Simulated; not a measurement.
Cells of ScSi relaxed with PBE (plane waves to 420 eV, PAW, scalar-relativistic), each with a space-group label. One label is wrong.

**A**, labelled Pm-3m (No. 221)
```xyz
2
Lattice="3.3192 0.0000 0.0000 0.0000 3.3192 0.0000 0.0000 0.0000 3.3192" Properties=species:S:1:pos:R:3 pbc="T T T"
Sc     0.0000     0.0000     0.0000
Si     1.6596     1.6596     1.6596
```

**B**, labelled Cmcm (No. 63)
```
CELL_PARAMETERS angstrom
      1.99720    -4.95496     0.00000
      1.99720     4.95496     0.00000
      0.00000     0.00000     3.66869
ATOMIC_POSITIONS crystal
  Sc 0.63904 0.36096 0.25000
  Sc 0.36096 0.63904 0.75000
  Si 0.91866 0.08134 0.25000
  Si 0.08134 0.91866 0.75000
```

**C**, labelled Fm-3m (No. 225)
```xyz
2
Lattice="2.9899 0.0000 0.0000 0.0000 2.9899 0.0000 0.0000 0.0000 3.9176" Properties=species:S:1:pos:R:3 pbc="T T T"
Sc     1.4950     1.4950     1.9588
Si     0.0000     0.0000     0.0000
```

**D**, labelled C2/m (No. 12)
```
CELL_PARAMETERS angstrom
      2.73231    -2.76873     0.00000
      2.73231     2.76873     0.00000
     -1.51283     0.00000     5.16395
ATOMIC_POSITIONS crystal
  Sc 0.20730 0.20730 0.78438
  Sc 0.79270 0.79270 0.21562
  Si 0.32241 0.32241 0.31105
  Si 0.67759 0.67759 0.68895
```

### Question
Which label is wrong, and what should it be (tolerance 0.01 Å)?

### Answer
C: its symmetry is P4/mmm (No. 123), tP2, AFLOW prototype AB_tP2_123_a_d (L1_0, as in CuAu); a = 2.9899 Å, b = 2.9899 Å, c = 3.9176 Å, α = 90.00°, β = 90.00°, γ = 90.00°.

Each run could gain symmetry but not lose that of its start, so entries can be saddle points. All of these are generated cells (placed on structure types, drawn at random, substituted or restacked) that were not matched to a known phase here.

No spin polarisation in the result.
